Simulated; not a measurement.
A starting guess for BaTiO3:

```xyz
5
Lattice="3.9971 0.0000 0.0000 0.0000 3.9971 0.0000 0.0000 0.0000 3.9971" Properties=species:S:1:pos:R:3 pbc="T T T"
Ba     0.0000     0.0000     0.0000
Ti     1.9986     1.9986     1.9986
O      0.0000     1.9986     1.9986
O      1.9986     1.9986     0.0000
O      1.9986     0.0000     1.9986
```

Problem. What pressure does PBE (plane waves, PAW) find here?

Solution. 2.8 GPa.

Problem. Cell and atoms are relaxed under the start's symmetry. What changes?

Solution. The volume grows by 1.7 % and the energy changes by -2 meV/atom; space group Pm-3m. Structure at the end of this first relaxation, on a coarse k-mesh:
```xyz
5
Lattice="4.0192 0.0000 0.0000 0.0000 4.0192 0.0000 0.0000 0.0000 4.0192" Properties=species:S:1:pos:R:3 pbc="T T T"
Ba     0.0000     0.0000     0.0000
Ti     2.0096     2.0096     2.0096
O      0.0000     2.0096     2.0096
O      2.0096     2.0096     0.0000
O      2.0096     0.0000     2.0096
```

This is a known high-temperature phase of the composition, computed here at zero pressure and temperature. The cell was relaxed with PBE under the symmetry of its start; whether a distortion lowers the energy is not shown. The run is not spin-polarised. Spin–orbit coupling is left out wherever it is not named.

Potentials: the later of the program's two PAW sets.
